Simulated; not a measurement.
# CdI2-type AcSe2

Method: PBE, scalar-relativistic; no spin polarisation; PAW, 600 eV, 8×8×6 k-mesh, Gaussian smearing of 0.05 eV; PAW files: the program's generated set soft_2.

```
Ac Se
1.0
     4.75045    0.00000    0.00000
    -2.37522    4.11401    0.00000
     0.00000    0.00000    5.50202
Ac Se
1 2
Direct
  0.00000 0.00000 0.00000
  0.33333 0.66667 0.26469
  0.66667 0.33333 0.73531
```

The start was a prototype's sites filled with these elements, not a measured cell.

The cell is relaxed to zero pressure at this level.

The cell has space group P-3m1 (read at 0.01 Å). In it the stress is 0.02, 0.02, 0.02, 0.00, 0.00, 0.00 GPa and the largest force component 0.003 eV/Å. Each change below starts from this cell, without further relaxation. Stress is in GPa, positive in compression, in the order xx, yy, zz, yz, xz, xy; energies are counted from the cell above and are free energies with the smearing's entropy, which match forces and stress in a metal.

Problem. What happens when atom 2 (Se) is moved by 0.02 Å along x?

Solution. The energy changes by 0.6 meV per cell, and the force on it along the shift is -0.055 eV/Å (−F/u = 2.75 eV/Å²). Stress: 0.02, 0.02, 0.03, 0.00, -0.15, 0.12.
```
atom  Fx (eV/Å)      Fy      Fz
 Ac1      0.048   0.001  -0.002
 Se2     -0.055  -0.001   0.004
 Se3      0.007   0.000  -0.002
```

Problem. What happens when atom 2 (Se) is moved by 0.08 Å along y?

Solution. The energy changes by 8.2 meV per cell, and the force on it along the shift is -0.199 eV/Å (−F/u = 2.49 eV/Å²). Stress: 0.54, -0.39, 0.06, -0.58, 0.00, 0.00.
```tsv
atom	Fx (eV/Å)	Fy	Fz
Ac1	0.000	0.173	-0.022
Se2	0.000	-0.199	0.023
Se3	0.000	0.026	-0.001
```
In a harmonic crystal the energy would rise by −½F·u = ½ × 2.49 × 0.08² eV = 8.0 meV, close to the run's value; the rest is anharmonic or numerical.

Problem. What stress follows from an engineering strain of -2 % in xz, atoms carried along?

Solution. 0.01, 0.02, 0.02, 0.01, 0.08, -0.24 GPa; the energy changes by 0.5 meV per cell. So small a shear stiffness is near an instability, and in a metal within what the mesh can shift.
```tsv
atom	Fx (eV/Å)	Fy	Fz
Ac1	0.000	0.000	0.000
Se2	0.103	-0.005	0.006
Se3	-0.103	0.005	-0.006
```
The change of the stress over the strain gives a clamped-atom stiffness of about 4.2 GPa for this component.

Problem. What stress follows from an engineering strain of 2 % in xz, atoms carried along?

Solution. 0.01, 0.02, 0.02, 0.01, -0.08, 0.24 GPa; the energy changes by 0.5 meV per cell. So small a shear stiffness is near an instability, and in a metal within what the mesh can shift.
```
atom  Fx (eV/Å)      Fy      Fz
 Ac1      0.000   0.000   0.000
 Se2     -0.103  -0.005   0.006
 Se3      0.103   0.005  -0.006
```
The change of the stress over the strain gives a clamped-atom stiffness of about 4.2 GPa for this component.

Problem. All atoms and the cell are disturbed at random:
```xyz
3
Lattice="4.7320 -0.0433 0.0010 -2.4035 4.1247 0.0455 0.0011 0.0616 5.5070" Properties=species:S:1:pos:R:3 pbc="T T T"
Ac    0.1659    0.0680   -0.0101
Se   -0.0899    2.7646    1.5130
Se    2.2536    1.3104    4.0506
```
Give the energy change, the stress and the forces.

Solution. 249.0 meV per cell; stress 2.64, 0.30, 1.12, -1.42, -1.23, 0.98 GPa.
```
atom  Fx (eV/Å)      Fy      Fz
 Ac1     -1.615  -0.587   0.436
 Se2      0.440  -0.162   0.028
 Se3      1.175   0.749  -0.464
```

Problem. All atoms and the cell are disturbed at random:
```xyz
3
Lattice="4.8057 0.0019 -0.0236 -2.4012 4.1106 0.0612 -0.0273 0.0661 5.3864" Properties=species:S:1:pos:R:3 pbc="T T T"
Ac   -0.0430    0.1020    0.0278
Se    0.1524    2.5683    1.4309
Se    2.2677    1.5083    3.9653
```
Give the energy change, the stress and the forces.

Solution. 176.3 meV per cell; stress -0.67, 3.39, 1.28, 2.65, -1.57, 1.40 GPa.
```tsv
atom	Fx (eV/Å)	Fy	Fz
Ac1	0.055	-1.080	-0.560
Se2	-0.279	1.051	0.584
Se3	0.224	0.029	-0.024
```

No spin–orbit coupling, a notable omission for heavy elements. The cell is a metal with an odd number of electrons, and spin polarisation wasn't tried. The structure is layered, and this functional has no dispersion term, so the layers' spacing is poorly fixed, often too long, and so is what hangs on it.

Run times: 7 timed runs behind this (PBE single point; inputs of 3 atoms) needed 32 to 73 s of wall time each (median 48 s), on 2 threads of Arm Neoverse V2. Launch command: `dft run input.yaml --threads 2 --pin off --max-ram 3072MiB --backend cpu --events-out ev --progress --plain --runs-dir out`. The hosts were shared with other jobs. The program was a development build.
